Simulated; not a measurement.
With plane-wave PAW PBE, TiGe₂ in the orthorhombic phase (Fddd; Ti on 8b, Ge on 16f) relaxes to a = 5.077 Å, b = 8.667 Å, c = 8.814 Å. Its formation energy from the elements is -0.42 eV/atom, with no fitted shifts.

Electronic character: metallic (no gap).

The bulk modulus is 108 GPa.

The workflow started from a Materials Project entry (that database holds measured and hypothetical structures alike); the Crystallography Open Database files this formula in space group No. 70, but the cells were not matched. Its standing as an ambient phase is unchecked. The cell was relaxed with PBE under the symmetry of its start; its stability against distortions is not shown here. The run is not spin-polarised. The references are the lowest solids computed at this level, not always the standard phases. Scalar-relativistic: spin–orbit coupling is off unless named, which matters more the heavier the elements.

Potentials: the later of the program's two PAW sets.
